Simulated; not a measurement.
CdGa2Se4 in space group I-4 (No. 82; Cd on 2a, Ga on 2d, Ga on 2b, Se on 8g) under volume change, PBEsol in a plane-wave PAW code, shape and atoms relaxed at each volume.

```
V (Å³/atom)  E − E(relaxed) (meV/atom)     P (GPa)  gap on the k-mesh (eV)
-----------  -------------------------  ----------  ----------------------
22.978                      (withheld)  (withheld)              (withheld)
23.735                            11.7        2.64                    1.41
24.493                      (withheld)  (withheld)              (withheld)
25.251                             0.0        0.00                    1.37
26.008                             2.4       -1.00                    1.33
26.766                             9.3       -1.86                    1.29
27.523                            19.8       -2.58                    1.24
```

Question: What belongs in the gaps?

Answer: 
- 22.978, E − E(relaxed) (meV/atom): 28.2
- 22.978, P (GPa): 4.38
- 22.978, gap on the k-mesh (eV): 1.41
- 24.493, E − E(relaxed) (meV/atom): 2.8
- 24.493, P (GPa): 1.20
- 24.493, gap on the k-mesh (eV): 1.40

Question: What does a third-order Birch–Murnaghan fit give for V₀, B₀ and B′?

Answer: V₀ = 25.25 Å³/atom, B₀ = 36.8 GPa, B′ = 4.9.

Question: How does the gap respond to pressure near equilibrium?

Answer: dE_g/d ln V ≈ -1.0 eV, so dE_g/dP = −(dE_g/d ln V)/B₀ ≈ 28 meV/GPa (for the gap sampled on this mesh).

The first step of the workflow began from a Materials Project structure, measured or hypothetical; the Crystallography Open Database files this formula in space group No. 82, but the cells were not matched. Its standing as an ambient phase is unchecked. The PBEsol relaxation kept the symmetry of its start; whether a distortion lowers the energy is not shown. Spin–orbit coupling is left out wherever it is not named.

Potentials: the later of the program's two PAW sets.
